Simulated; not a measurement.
**HfGeO: computed property card**

HfGeO:
```cif
data_Ge2Hf2O2
_chemical_formula_sum 'Hf2 Ge2 O2'
_space_group_name_H-M_alt 'P4/nmm :1'
_space_group_IT_number 129
_space_group_name_Hall 'P 4ab 2ab -1ab'
_cell_length_a 3.38269
_cell_length_b 3.38269
_cell_length_c 7.14813
_cell_angle_alpha 90.000
_cell_angle_beta 90.000
_cell_angle_gamma 90.000
loop_
_space_group_symop_operation_xyz
  'x, y, z'
  '-y+1/2, x+1/2, z'
  '-x, -y, z'
  'y+1/2, -x+1/2, z'
  'x+1/2, -y+1/2, -z'
  '-y, -x, -z'
  '-x+1/2, y+1/2, -z'
  'y, x, -z'
  '-x+1/2, -y+1/2, -z'
  'y, -x, -z'
  'x+1/2, y+1/2, -z'
  '-y, x, -z'
  '-x, y, z'
  'y+1/2, x+1/2, z'
  'x, -y, z'
  '-y+1/2, -x+1/2, z'
loop_
_atom_site_label
_atom_site_type_symbol
_atom_site_symmetry_multiplicity
_atom_site_Wyckoff_symbol
_atom_site_fract_x
_atom_site_fract_y
_atom_site_fract_z
_atom_site_occupancy
Hf1 Hf 2 c 0.50000 0.00000 0.31244 1
Ge1 Ge 2 a 0.00000 0.00000 0.00000 1
O1 O 2 c 0.00000 0.50000 0.39205 1
```

Space group P4/nmm (No. 129); conventional cell a = 3.3827 Å, b = 3.3827 Å, c = 7.1481 Å, α = 90.00°, β = 90.00°, γ = 90.00°.

Method: PBEsol (plane waves, PAW). Geometry: relaxed at this level of theory. Other levels are named where they apply.

**Cell and energy**

| Quantity | Result |
|---|---|
| Volume per atom | 13.63 Å³ |
| Density | 10.85 g/cm³ |
| Formation energy from the elements (no fitted shifts) | -1.57 eV/atom |

**Electronic structure**

| Item | Result |
|---|---|
| Electronic character | metallic (no gap) |
| Density of states at the Fermi level | 0.11 states/eV per atom (mean over ±0.08 eV) |

**Mechanics**

| Item | Result |
|---|---|
| Bulk modulus (Birch–Murnaghan fit) | 158 GPa |
| Pressure derivative B′ | 5.0 |

The start of the workflow was typed in or built on a structure type; neither database checked (COD, Materials Project) lists it. Whether it is the stable phase at ambient conditions was not checked. The PBEsol relaxation kept the symmetry of its start; its stability against distortions is not shown here. No spin polarisation was allowed. The volume moved by -16 % from the start of the relaxation. The references are the lowest solids computed at this level, not always the standard phases (solids in place of the gases). Scalar-relativistic: spin–orbit coupling is off unless named, which matters more the heavier the elements.

Potentials: the earlier of the program's two PAW sets. The files were generated under PBE; for other functionals the program regenerates the frozen cores, and for LDA and PBEsol the local potential too.
